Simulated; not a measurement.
An input:

Input:
```yaml
crystal:
  lattice:
    - [5.4533709747, 0.0, 0.0]
    - [0.0, 10.1838782187, 0.0]
    - [0.0, 0.0, 4.0168462606]
  atoms:
    - { symbol: Ga, position: [0.3876156686, 0.6498241366, 0.5] }
    - { symbol: Ga, position: [0.6123843314, 0.3501758634, 0.5] }
    - { symbol: Ga, position: [0.8876156686, 0.8501758634, 0.5] }
    - { symbol: Ga, position: [0.1123843314, 0.1498241366, 0.5] }
    - { symbol: As, position: [0.0, 0.5, 0.0] }
    - { symbol: As, position: [0.5, 0.0, 0.0] }
    - { symbol: Rh, position: [0.3328771332, 0.8965553764, 0.5] }
    - { symbol: Rh, position: [0.6671228668, 0.1034446236, 0.5] }
    - { symbol: Rh, position: [0.8328771332, 0.6034446236, 0.5] }
    - { symbol: Rh, position: [0.1671228668, 0.3965553764, 0.5] }
    - { symbol: Rh, position: [0.8626170795, 0.2760317821, 0.0] }
    - { symbol: Rh, position: [0.1373829205, 0.7239682179, 0.0] }
    - { symbol: Rh, position: [0.3626170795, 0.2239682179, 0.0] }
    - { symbol: Rh, position: [0.6373829205, 0.7760317821, 0.0] }
    - { symbol: Rh, position: [0.5, 0.5, 0.0] }
    - { symbol: Rh, position: [0.0, 0.0, 0.0] }
kpoints:
  mp_grid: { grid: [8, 4, 10] }
hamiltonian:
  xc: r2scan
  pseudopotentials: { kind: paw }
scf:
  occupations: { method: gaussian, width: 0.05 }
relax:
  f_tol: 0.01
  max_steps: 60
  cell: { stress_tol: 0.015 }
output: { eigenvalues: true }
```

Problem. How many symmetry operations and irreducible k-points will the run report?

Solution. 8 operations, 90 of 320 k-points.

Problem. With a cutoff of 500 eV, how many plane waves at Γ?

Solution. 5657.

It took around 30 core-minutes (rough) on shared server cores.

Space group Pbam. The workflow started from a Materials Project entry (that database holds measured and hypothetical structures alike); the Crystallography Open Database copy checked does not list it. Its standing as an ambient phase is unchecked. Symmetry was held in the r²SCAN relaxation; whether a distortion lowers the energy is not shown. The run is not spin-polarised.

Potentials: the later of the program's two PAW sets.

The program is a plane-wave DFT code.
